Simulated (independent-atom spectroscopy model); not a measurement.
## X-ray fluorescence of Zn₁₃Rh

Material: Zn₁₃Rh, density 7.903 g/cm³ (from a DFT-relaxed cell). Calculated with the Sherman equation for a thick sample under monochromatic light: primary fluorescence only, ideal detector. Only a fixed set of main lines is modelled (Kα, Kβ; from Sc Lℓ, Lη, Lα, Lβ1-4,6,15, Lγ1-3; from Gd Mα and Mβ, which are rough), and Siegbahn partners within 80 eV are merged at their weighted mean. Lines under 1 keV or 0.3 % are left out.

Conditions: 17.479 keV photons, incidence 90°, take-off 30° from the surface.

| energy (keV) | assignment | relative intensity | depth (μm) |
| --- | --- | --- | --- |
| 8.631 | Zn Kα1,2 | 100.0 | 7.5 |
| 9.572 | Zn Kβ1,3 | 16.5 | 9.0 |

The depth is the 1/e sampling depth of each line in this geometry.

No peak is listed for Rh: its lines are not excited, lie outside the range or fall under the cut.
